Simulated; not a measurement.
**Sr2ZnReO6: input and output**

Input file of the program:

```yaml
crystal:
  lattice:
    - [0.0, 4.01049044, 4.01049044]
    - [4.01049044, 0.0, 4.01049044]
    - [4.01049044, 4.01049044, 0.0]
  atoms:
    - { symbol: Re, position: [0.0, 0.0, 0.0], spin: 1.0 }
    - { symbol: Zn, position: [0.5, 0.5, 0.5] }
    - { symbol: Sr, position: [0.25, 0.25, 0.25] }
    - { symbol: Sr, position: [0.75, 0.75, 0.75] }
    - { symbol: O, position: [0.764306827, 0.235693173, 0.235693173] }
    - { symbol: O, position: [0.235693173, 0.764306827, 0.764306827] }
    - { symbol: O, position: [0.235693173, 0.764306827, 0.235693173] }
    - { symbol: O, position: [0.764306827, 0.235693173, 0.764306827] }
    - { symbol: O, position: [0.235693173, 0.235693173, 0.764306827] }
    - { symbol: O, position: [0.764306827, 0.764306827, 0.235693173] }
kpoints:
  mp_grid: { grid: [5, 5, 5], shift: [0, 0, 0] }
  band_path:
    path:
      - [0.0, 0.0, 0.0]
      - [0.5, 0.0, 0.5]
      - [0.625, 0.25, 0.625]
      - [0.375, 0.375, 0.75]
      - [0.0, 0.0, 0.0]
      - [0.5, 0.5, 0.5]
      - [0.5, 0.25, 0.75]
      - [0.5, 0.0, 0.5]
    npoints: 8
magnetization:
  spin_polarized: true
scf:
  occupations: { method: fermi_dirac }
  lower_state_search: "off"
  max_iter: 200
hamiltonian:
  pseudopotentials: { kind: paw }
  xc: lda
  hubbard:
    projectors: all-electron-ortho-atomic
    sites: [{ species: Re, l: d, u_eff: 2.37 }]
basis:
  ecutwfc: 420
  fft_grid_basis: typed
output:
  forces: true
  stress: true
  eigenvalues: true
  bader: true
  populations: true
  elf: true
  write_potential: true
  volumetric_format: npy
  dos:
    e_range: [-12, 8]
    de: 0.05
    projected: { site_lists: { O: [O], Re: [Re], Sr: [Sr], Zn: [Zn] } }
checkpoint:
  read: saved_state
```

The run starts from an earlier solution of this cell. Magnetic state (reached from a saved solution, and it need not be the lowest): Re1 up.

Parts of the output:

```
SCF iter   1: F=—  Δρ=2.87e-3  dr2=2.33e-3  dr2_m=8.13e-4  M=0.986 μB ∫|m|=1.021 μB
SCF iter   2: F=—  Δρ=1.91e-3  dr2=1.20e-3  dr2_m=3.48e-6  M=0.985 μB ∫|m|=1.020 μB
SCF iter   3: F=—  Δρ=5.10e-5  dr2=1.55e-5  dr2_m=5.82e-8  M=0.985 μB ∫|m|=1.021 μB
SCF iter   4: F=—  Δρ=3.65e-5  dr2=1.10e-5  dr2_m=6.40e-9  M=0.985 μB ∫|m|=1.021 μB
SCF iter   5: F=—  Δρ=2.00e-5  dr2=3.04e-6  dr2_m=2.04e-9  M=0.985 μB ∫|m|=1.021 μB
SCF iter   6: F=—  Δρ=1.56e-5  dr2=2.26e-6  dr2_m=2.60e-9  M=0.985 μB ∫|m|=1.021 μB
SCF iter   7: F=—  Δρ=7.19e-6  dr2=3.35e-7  dr2_m=7.24e-10  M=0.985 μB ∫|m|=1.021 μB
SCF iter   8: F=-24078.4746 eV  Δρ=2.71e-6  dr2=4.67e-8  dr2_m=9.46e-11  M=0.985 μB ∫|m|=1.021 μB
Magnetization: 0.9854 μB (41.9927 up, 41.0073 down)
Absolute magnetization: 1.0232 μB (∫|ρ↑−ρ↓|, with the PAW one-centre terms)
Spin contamination: 0.0110 ħ² per cell (⟨S²⟩ above its minimum at these occupations)
Per-site moments (μB) at R_I (Å): [(0.4358, 0.7798), (0.0051, 0.8745), (0.0094, 1.1707), (0.0094, 1.1707), (0.0130, 0.7798), (0.0130, 0.7798), (0.0130, 0.7798), (0.0130, 0.7798), (0.0130, 0.7798), (0.0130, 0.7798)]
Free energy (F): -24078.4746 eV
Harris-Foulkes:  -24078.4746 eV  (|F-HF|=1.96e-8)
Internal energy: -24078.3653 eV  (E = F + TS)
E sigma→0 (E₀):  -24078.4200 eV
Entropy (-TS):   -0.1093 eV (-10.934 meV/atom)
Fermi energy:    11.1226 eV
--- Per-component energies (eV) ---
  E_band       = -322.1600
  E_kinetic    = 2205.0551
  E_local      = -6301.3427  (includes V_loc(G=0)·N_el)
  E_nonlocal   = 1385.8143
  E_hartree    = 2245.2330
  E_xc         = -1312.6037
  E_vxc        = -1238.7893  (∫ρ·V_xc dr)
  E_hubbard    = 2.8334  (on-site DFT+U / exact-exchange correction)
  E_vhub       = -0.0162  (the Hubbard potential's part of the band-sum identity)
  E_paw        = -16239.8746  (= ΣΔE_a)
  E_vpaw       = -863.3555  (= ΣTr[D̂ρ^β])
  E_aug_tail   = 0.0144  (compensation charges beyond the density's cutoff)
  E_ewald      = -6066.5405
  E_core_change = 3.0460  (= ΣΔE_core)
  E_smearing   = -0.1093  (= −TS)
--- Forces (eV/Å), atoms counted from 1 ---
  atom   1  Re     0.0000     0.0000     0.0000
  atom   2  Zn     0.0000     0.0000     0.0000
  atom   3  Sr     0.0000     0.0000     0.0000
  atom   4  Sr     0.0000     0.0000     0.0000
  atom   5  O      1.0800     0.0000     0.0000
  atom   6  O     -1.0800     0.0000     0.0000
  atom   7  O      0.0000     1.0800     0.0000
  atom   8  O      0.0000    -1.0800     0.0000
  atom   9  O      0.0000     0.0000     1.0800
  atom  10  O      0.0000     0.0000    -1.0800
--- Stress (GPa, compression-positive) ---
       -8.1811       0.0000       0.0000
        0.0000      -8.1811       0.0000
        0.0000       0.0000      -8.1811
  P = ⅓ Tr σ = -8.1811 GPa (-81.811 kbar)
--- Löwdin populations: 10 sites ---
  site symbol       q [e]    m [muB]
     0     Re     13.3080     0.7471
     1     Zn     10.5435     0.0014
     2     Sr      8.3322     0.0247
     3     Sr      8.3322     0.0247
     4      O      6.9389     0.0227
     5      O      6.9389     0.0227
     6      O      6.9389     0.0227
     7      O      6.9389     0.0227
     8      O      6.9389     0.0227
     9      O      6.9389     0.0227
  spilling = 0.0103 (of n_electrons = 83.0000)
--- Bader charges: 10 sites ---
  site symbol  charge [e]  shift [e]    m [muB]
     0     Re      2.6866     0.0061     0.7269
     1     Zn      1.3035     0.0060     0.0088
     2     Sr      1.5974     0.0000     0.0200
     3     Sr      1.5974     0.0000     0.0200
     4      O     -1.1975     0.0020     0.0350
     5      O     -1.1975     0.0020     0.0350
     6      O     -1.1975     0.0020     0.0350
     7      O     -1.1975     0.0020     0.0350
     8      O     -1.1975     0.0020     0.0350
     9      O     -1.1975     0.0020     0.0350
```

Origin: a known structure type with other elements, at an estimated volume, so it need not be a known compound.

The run behind this (10 atoms in its input) took 54 s of wall time on 2 threads (processor not recorded). The program was a development build.
